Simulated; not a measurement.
The start is a generated trial cell of Mg2Si in the cotunnite structure type. A full variable-cell relaxation at zero pressure is run with PBE (plane waves to 420 eV, PAW, scalar-relativistic). The first steps use a coarse 3×4×2 k-mesh.

Input geometry:
```yaml
crystal:
  lattice:
    - [7.54862, 0.00000, 0.00000]
    - [0.00000, 4.49149, 0.00000]
    - [0.00000, 0.00000, 8.96000]
  atoms:
    - { symbol: Si, position: [0.73770, 0.25000, 0.59590] }
    - { symbol: Si, position: [0.23770, 0.25000, 0.90410] }
    - { symbol: Si, position: [0.26230, 0.75000, 0.40410] }
    - { symbol: Si, position: [0.76230, 0.75000, 0.09590] }
    - { symbol: Mg, position: [0.62500, 0.25000, 0.92170] }
    - { symbol: Mg, position: [0.12500, 0.25000, 0.57830] }
    - { symbol: Mg, position: [0.37500, 0.75000, 0.07830] }
    - { symbol: Mg, position: [0.87500, 0.75000, 0.42170] }
    - { symbol: Mg, position: [0.52020, 0.25000, 0.33700] }
    - { symbol: Mg, position: [0.02020, 0.25000, 0.16300] }
    - { symbol: Mg, position: [0.47980, 0.75000, 0.66300] }
    - { symbol: Mg, position: [0.97980, 0.75000, 0.83700] }
```

- Initial pressure: -8 GPa (negative: the cell is under tension)
- Outcome: The space group stays Pnma (No. 62) (the run could not lower it); the end is AFLOW prototype A2B_oP12_62_2c_c (C23, as in PbCl2), with 12 atoms in the primitive cell
- Energy released: 0.19 to 0.20 eV/atom (the two k-meshes of the run give this range)
- Shortest distances (start → end): The closest pairs of elements (up to four, under 3.6 Å), start → end: Mg–Si 2.84 → 2.64 Å; Mg–Mg 3.25 → 3.04 Å
- Optimiser moves: 13

Final values are on a 6×9×5 k-mesh of the relaxed cell. No spin polarisation in the result.

The run could not lose the symmetry of its start; a randomly shaken copy of 12 atoms returns to this structure.

The first start was generated by placing the elements on the sites of a structure type. Materials Project lists a structure of Mg2Si in the same space group, Pnma (No. 62); the sites were not compared with it, nor with measured phases. Known forms of Mg2Si include space group No. 225.
